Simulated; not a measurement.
Input, command and steps of a relaxation.

```yaml
crystal:
  lattice:
    - [5.3151704063, 0.0, 0.0]
    - [0.0, 5.3151704063, 0.0]
    - [0.0, 0.0, 5.3151704063]
  atoms:
    - { symbol: Ga, position: [0.0, 0.5, 0.25] }
    - { symbol: Ga, position: [0.0, 0.5, 0.75] }
    - { symbol: Ga, position: [0.25, 0.0, 0.5] }
    - { symbol: Ga, position: [0.75, 0.0, 0.5] }
    - { symbol: Ga, position: [0.5, 0.75, 0.0] }
    - { symbol: Ga, position: [0.5, 0.25, 0.0] }
    - { symbol: Re, position: [0.0, 0.0, 0.0] }
    - { symbol: Re, position: [0.5, 0.5, 0.5] }
basis:
  ecutwfc: 420
kpoints:
  mp_grid: { grid: [4, 4, 4] }
hamiltonian:
  xc: pbe
scf:
  occupations: { method: gaussian, width: 0.1 }
  lower_state_search: "off"
output:
  forces: true
  stress: true
  eigenvalues: true
relax:
  adjacent_minimum: "off"
  f_tol: 0.04
  max_steps: 70
  cell: { stress_tol: 0.4 }
```

```bash
dft run input.yaml --threads 1 --pin off --max-ram 2560MiB --backend cpu --events-out ev --progress --plain --runs-dir out
```

Theory: DFT PBE, scalar-relativistic, plane waves, PAW.

Of 5 frames 5 are shown, positions in Å and forces in eV/Å; the SCF threshold varies from step to step. Steps run on the plane waves of an earlier cell, with a Pulay correction in the pressure. The basis is chosen afresh for the last frame, the zero of the energies, and at times for earlier ones too; energy and pressure step there, also at an unchanged geometry.

```xyz
8
Lattice="5.3152 0.0000 0.0000 0.0000 5.3152 0.0000 0.0000 0.0000 5.3152" Properties=species:S:1:pos:R:3:forces:R:3 pbc="T T T" step=1 free_energy_over_end_meV_per_atom=208.19 pressure_GPa=-16.79
Ga    0.0000    2.6576    1.3288    0.0000    0.0000    0.0000
Ga    0.0000    2.6576    3.9864    0.0000    0.0000    0.0000
Ga    1.3288    0.0000    2.6576    0.0000    0.0000    0.0000
Ga    3.9864    0.0000    2.6576    0.0000    0.0000    0.0000
Ga    2.6576    3.9864    0.0000    0.0000    0.0000    0.0000
Ga    2.6576    1.3288    0.0000    0.0000    0.0000    0.0000
Re    0.0000    0.0000    0.0000    0.0000    0.0000    0.0000
Re    2.6576    2.6576    2.6576    0.0000    0.0000    0.0000
8
Lattice="5.0561 0.0000 0.0000 0.0000 5.0561 0.0000 0.0000 0.0000 5.0561" Properties=species:S:1:pos:R:3:forces:R:3 pbc="T T T" step=2 free_energy_over_end_meV_per_atom=10.26 pressure_GPa=-5.32
Ga    0.0000    2.5280    1.2640    0.0000    0.0000    0.0000
Ga    0.0000    2.5280    3.7920    0.0000    0.0000    0.0000
Ga    1.2640    0.0000    2.5280    0.0000    0.0000    0.0000
Ga    3.7920    0.0000    2.5280    0.0000    0.0000    0.0000
Ga    2.5280    3.7920    0.0000    0.0000    0.0000    0.0000
Ga    2.5280    1.2640    0.0000    0.0000    0.0000    0.0000
Re    0.0000    0.0000    0.0000    0.0000    0.0000    0.0000
Re    2.5280    2.5280    2.5280    0.0000    0.0000    0.0000
8
Lattice="4.9520 0.0000 0.0000 0.0000 4.9520 0.0000 0.0000 0.0000 4.9520" Properties=species:S:1:pos:R:3:forces:R:3 pbc="T T T" step=3 free_energy_over_end_meV_per_atom=1.30 pressure_GPa=3.04
Ga    0.0000    2.4760    1.2380    0.0000    0.0000    0.0000
Ga    0.0000    2.4760    3.7140    0.0000    0.0000    0.0000
Ga    1.2380    0.0000    2.4760    0.0000    0.0000    0.0000
Ga    3.7140    0.0000    2.4760    0.0000    0.0000    0.0000
Ga    2.4760    3.7140    0.0000    0.0000    0.0000    0.0000
Ga    2.4760    1.2380    0.0000    0.0000    0.0000    0.0000
Re    0.0000    0.0000    0.0000    0.0000    0.0000    0.0000
Re    2.4760    2.4760    2.4760    0.0000    0.0000    0.0000
8
Lattice="4.9888 0.0000 0.0000 0.0000 4.9888 0.0000 0.0000 0.0000 4.9888" Properties=species:S:1:pos:R:3:forces:R:3 pbc="T T T" step=4 free_energy_over_end_meV_per_atom=-1.45 pressure_GPa=-0.23
Ga    0.0000    2.4944    1.2472    0.0000    0.0000    0.0000
Ga    0.0000    2.4944    3.7416    0.0000    0.0000    0.0000
Ga    1.2472    0.0000    2.4944    0.0000    0.0000    0.0000
Ga    3.7416    0.0000    2.4944    0.0000    0.0000    0.0000
Ga    2.4944    3.7416    0.0000    0.0000    0.0000    0.0000
Ga    2.4944    1.2472    0.0000    0.0000    0.0000    0.0000
Re    0.0000    0.0000    0.0000    0.0000    0.0000    0.0000
Re    2.4944    2.4944    2.4944    0.0000    0.0000    0.0000
8
Lattice="4.9888 0.0000 0.0000 0.0000 4.9888 0.0000 0.0000 0.0000 4.9888" Properties=species:S:1:pos:R:3:forces:R:3 pbc="T T T" step=5 free_energy_over_end_meV_per_atom=0.00 pressure_GPa=-0.25
Ga    0.0000    2.4944    1.2472    0.0000    0.0000    0.0000
Ga    0.0000    2.4944    3.7416    0.0000    0.0000    0.0000
Ga    1.2472    0.0000    2.4944    0.0000    0.0000    0.0000
Ga    3.7416    0.0000    2.4944    0.0000    0.0000    0.0000
Ga    2.4944    3.7416    0.0000    0.0000    0.0000    0.0000
Ga    2.4944    1.2472    0.0000    0.0000    0.0000    0.0000
Re    0.0000    0.0000    0.0000    0.0000    0.0000    0.0000
Re    2.4944    2.4944    2.4944    0.0000    0.0000    0.0000
```

The start puts this composition into another compound's structure type, which needn't suit it. At the end the space group is Pm-3n (tolerance 0.05 Å).

Time: 21 s on 1 thread of Intel(R) Xeon(R) 6975P-C (Granite Rapids) (shared host), peak memory 0.5 GiB.

The k mesh is coarse. Spin–orbit coupling is left out, which can shift energies with elements as heavy as these.